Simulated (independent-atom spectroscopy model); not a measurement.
## X-ray reflectivity of GaP / WO₃ / Si

Simulated: specular X-ray reflectivity by Parratt recursion with Névot-Croce roughness and Henke factors; no beam divergence or background; θ is the grazing angle of incidence, not 2θ. Photon energy 17479.3 eV; layers from the top.

```
layer  density (g/cm³)  thickness (nm)  roughness of its top (nm)
  GaP             3.92            8.09                       0.39
  WO₃             7.14            4.87                       0.46
   Si             2.33       substrate                          1
```

```csv
θ (°),log₁₀ R
0.08,-0.03
0.11,-0.08
0.14,-0.27
0.17,-0.84
0.2,-1.96
0.23,-1.64
0.26,-1.56
0.29,-1.80
0.32,-2.32
0.35,-3.41
0.38,-3.88
0.41,-3.36
0.44,-3.46
0.47,-3.63
0.5,-3.51
0.53,-3.41
0.56,-3.50
0.59,-3.82
0.62,-4.53
0.65,-5.52
0.68,-4.49
0.71,-4.23
0.74,-4.21
0.77,-4.32
0.8,-4.52
0.83,-4.81
0.86,-5.23
0.89,-5.68
0.92,-5.51
0.95,-5.21
0.98,-5.07
1.01,-5.08
1.04,-5.20
1.07,-5.46
1.1,-5.85
1.13,-6.31
1.16,-6.28
1.19,-6.01
1.22,-5.87
1.25,-5.86
```

The reflectivity stays below one half from 0.17° on. Away from its ends the grid shows 6 minima deeper than 0.02 in log₁₀ R, and log₁₀ R is -5.9 at 1.25°.
